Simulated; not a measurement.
InGa2P3: balancing the decomposition

These are results of DFT PBE, scalar-relativistic, plane waves, PAW, not measurements. Settings: cutoff 420 eV, Γ-centred meshes spaced at most about 0.3 Å⁻¹, and about 0.25 Å⁻¹ or finer for metals (2π included), Gaussian smearing. No spin polarisation.

The zero of energy is the elements' standard structures at the same level; no fitted shifts are applied. The references include black phosphorus.

Temperature and zero-point effects are left out. The reference form of P is held partly by dispersion forces, which this level lacks.

A trial structure of InGa2P3 (reached from: In and Ga ordered on rock salt sites; relaxed: space group P-3m1 (No. 164), a = 3.754 Å, c = 9.095 Å) has a formation energy of -0.002 eV/atom. At its composition the lowest mixture among the elements and 6 reference phases computed alike (others may be missing) consists of these:

```tsv
phase	source	ΔE_f (eV/atom)
GaP (F-43m)	Materials Project	-0.432
InP (F-43m)	Materials Project	-0.245
```

Question: Write the balanced decomposition and find its energy per atom, per formula unit and per mole of formula units.

Answer: Balancing In, Ga and P gives InGa2P3 → 2 GaP + InP. The left side holds 6 atoms, and the products take 4/6 (GaP) and 2/6 (InP) of them. The mixture therefore lies at 4/6 × (-0.432) + 2/6 × (-0.245) = -0.370 eV/atom. The reaction energy is -0.370 − (-0.002) = -0.368 eV/atom. Times 6 atoms that is -2.208 eV per InGa2P3, and times 96.485 it is -213 kJ per mole of InGa2P3. Decomposition is downhill, so the trial structure is unstable against this mixture.
